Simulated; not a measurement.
An input:

Input:
```yaml
crystal:
  lattice:
    - [3.5904092909, -4.5700534002, 0.0]
    - [3.5904092909, 4.5700534002, 0.0]
    - [0.0, 0.0, 3.4210325172]
  atoms:
    - { symbol: Lu, position: [0.6997395465, 0.3002604535, 0.0] }
    - { symbol: Lu, position: [0.3002604535, 0.6997395465, 0.0] }
    - { symbol: Al, position: [0.1806899017, 0.1806899017, 0.0] }
    - { symbol: Al, position: [0.8193100983, 0.8193100983, 0.0] }
    - { symbol: B, position: [0.6204779356, 0.6204779356, 0.5] }
    - { symbol: B, position: [0.3795220644, 0.3795220644, 0.5] }
    - { symbol: B, position: [0.0637983304, 0.3834103501, 0.5] }
    - { symbol: B, position: [0.9362016696, 0.61658965, 0.5] }
    - { symbol: B, position: [0.3834103501, 0.0637983304, 0.5] }
    - { symbol: B, position: [0.6165896499, 0.9362016696, 0.5] }
    - { symbol: B, position: [0.9064432726, 0.0935567274, 0.5] }
    - { symbol: B, position: [0.0935567274, 0.9064432726, 0.5] }
kpoints:
  mp_grid: { grid: [7, 7, 12] }
  band_path:
    path:
      - [[0.0, 0.0, 0.0], [-0.5, 0.5, 0.0], [-0.404306911, 0.595693089, 0.0]]  # Γ-Y-C_0
      - [[0.404306911, 0.404306911, 0.0], [0.0, 0.0, 0.0], [0.0, 0.0, 0.5], [0.404306911, 0.404306911, 0.5]]  # Σ_0-Γ-Z-A_0
      - [[-0.404306911, 0.595693089, 0.5], [-0.5, 0.5, 0.5], [-0.5, 0.5, 0.0]]  # E_0-T-Y
      - [[0.0, 0.0, 0.0], [0.0, 0.5, 0.0], [0.0, 0.5, 0.5], [0.0, 0.0, 0.5], [-0.5, 0.5, 0.5]]  # Γ-S-R-Z-T
    npoints: 10
basis: { xc_grid: 2 }
hamiltonian:
  xc: lda
  pseudopotentials: { kind: paw }
scf:
  n_extra_bands: 24
  convergence: { dr2_threshold: 0.0000000001 }
  occupations: { method: gaussian, width: 0.05 }
checkpoint: { write: metal.run }
output:
  forces: true
  stress: true
  eigenvalues: true
  cutoff_correction: 700 eV
  dos:
    e_range: [-15.0, 12.0]
    de: 0.05
    nscf_kmesh: { grid: [11, 11, 18] }
    projected: { site_lists: { cell: [Al, B, Lu] } }
```

Q: How many symmetry operations and irreducible k-points will the run report?

A: 8 operations, 112 of 588 k-points.

Q: With a cutoff of 420 eV, how many plane waves at Γ?

A: 2195.

It took roughly 6 core-minutes on shared server cores.

Space group Cmmm. The workflow started from an entry of the Crystallography Open Database (COD, 298 K), which files this formula under 2 space groups. Whether it is the stable phase at ambient conditions was not checked. Symmetry was held in the LDA relaxation; whether a distortion lowers the energy is not shown. Scalar-relativistic: spin–orbit coupling is off unless named, which matters more the heavier the elements.

Potentials: the later of the program's two PAW sets.

The program is a plane-wave DFT code.
